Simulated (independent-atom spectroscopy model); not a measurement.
**X-ray reflectivity of In₂O₃ / Pd / GaAs**

Model calculation of the specular X-ray reflectivity by Parratt recursion with Névot-Croce roughness and Henke factors; no beam divergence or background; θ is the grazing angle of incidence, not 2θ. Photon energy 10000 eV; layers from the top.

```
layer  density (g/cm³)  thickness (nm)  roughness of its top (nm)
In₂O₃             6.31            34.4                       0.93
   Pd            10.35            5.93                       0.57
 GaAs             5.32       substrate                       0.45
```

(θ (°), log₁₀ R): (0.070, -0.01), (0.090, -0.02), (0.110, -0.02), (0.130, -0.03), (0.150, -0.03), (0.170, -0.04), (0.190, -0.05), (0.210, -0.06), (0.230, -0.08), (0.250, -0.11), (0.270, -0.21), (0.290, -0.82), (0.310, -0.58), (0.330, -2.27), (0.350, -0.74), (0.370, -1.07), (0.390, -1.97), (0.410, -1.07), (0.430, -1.20), (0.450, -2.15), (0.470, -1.75), (0.490, -1.46), (0.510, -1.78), (0.530, -3.03), (0.550, -2.20), (0.570, -1.99), (0.590, -2.36), (0.610, -4.25), (0.630, -2.87), (0.650, -2.67), (0.670, -3.09), (0.690, -3.48), (0.710, -3.08), (0.730, -3.26), (0.750, -4.73), (0.770, -3.33), (0.790, -2.96), (0.810, -3.12), (0.830, -3.86), (0.850, -3.45)

The reflectivity stays below one half from 0.29° on. Away from its ends the grid shows 9 minima deeper than 0.02 in log₁₀ R, and log₁₀ R is -3.5 at 0.85°.
